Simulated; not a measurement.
**InRh3: balancing the decomposition**

The calculation used DFT PBE, scalar-relativistic, plane waves, PAW. Settings: cutoff 420 eV, Γ-centred meshes spaced at most about 0.3 Å⁻¹, and about 0.25 Å⁻¹ or finer for metals (2π included), Gaussian smearing. No spin polarisation.

Energies over the elements count from the elements' standard structures at the same level, with no fitted energy shifts.

All energies are static (0 K, no zero-point motion).

A trial structure of InRh3 (reached from: random cell; relaxed: space group P6/mmm (No. 191), a = 5.210 Å, c = 2.781 Å) has a formation energy of 0.229 eV/atom. At its composition the lowest mixture among the elements and 3 reference phases computed alike (others may be missing) consists of these:

```
       phase   source  ΔE_f (eV/atom)
  Rh (solid)  element          -0.001
InRh (Pm-3m)      COD          -0.395
```

The lowest database cell of Rh (-0.001) lies slightly below the reference, hence the non-zero entry.

Question: Write the balanced decomposition and find its energy per atom, per formula unit and per mole of formula units.

Answer: Balancing In and Rh gives InRh3 → 2 Rh + InRh. The left side holds 4 atoms, and the products take 2/4 (Rh) and 2/4 (InRh) of them. The mixture therefore lies at 2/4 × (-0.001) + 2/4 × (-0.395) = -0.198 eV/atom. The reaction energy is -0.198 − (0.229) = -0.427 eV/atom. Times 4 atoms that is -1.708 eV per InRh3, and times 96.485 it is -165 kJ per mole of InRh3. Decomposition is downhill, so the trial structure is unstable against this mixture.
